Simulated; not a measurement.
The relaxed structure here is the omega phase of Zr, a known high-pressure form. At ambient conditions Zr is hexagonal close-packed (space group No. 194).

The end point of a relaxation of Zr. Calculation: r2SCAN (plane waves to 500 eV, PAW, scalar-relativistic).

```
CELL_PARAMETERS angstrom
      5.03910     0.00000     0.00000
     -2.51955     4.36399     0.00000
      0.00000     0.00000     3.15679
ATOMIC_POSITIONS crystal
  Zr 0.00000 0.00000 0.00000
  Zr 0.33333 0.66667 0.50000
  Zr 0.66667 0.33333 0.50000
```

**Question.** Determine the symmetry and give the standard cell with its independent sites.

**Answer.** Space group P6/mmm (No. 191); a = 5.0391 Å, b = 5.0391 Å, c = 3.1568 Å, α = 90.00°, β = 90.00°, γ = 120.00°

```
atom  site  symmetry       x       y       z
----  ----  --------  ------  ------  ------
Zr      1a     6/mmm  0.0000  0.0000  0.0000
Zr      2d      -6m2  0.3333  0.6667  0.5000
```

**Question.** Give the shortest distances between elements (the closest pairs, up to four, under 3.6 Å).

**Answer.** Zr–Zr 2.91 Å.

The volume per atom is 23.14 Å³ and the band gap is zero (metallic). The density of states at the Fermi level comes out as about 0.88 states/eV/atom (0.05 eV Fermi–Dirac broadening, 11×11×15 k-mesh).

The run was made without spin polarisation.

The run could not lose the symmetry of its start: the end is stationary, and may be a saddle point rather than a minimum.

All atoms sit on sites fixed by symmetry, so only the cell could relax.
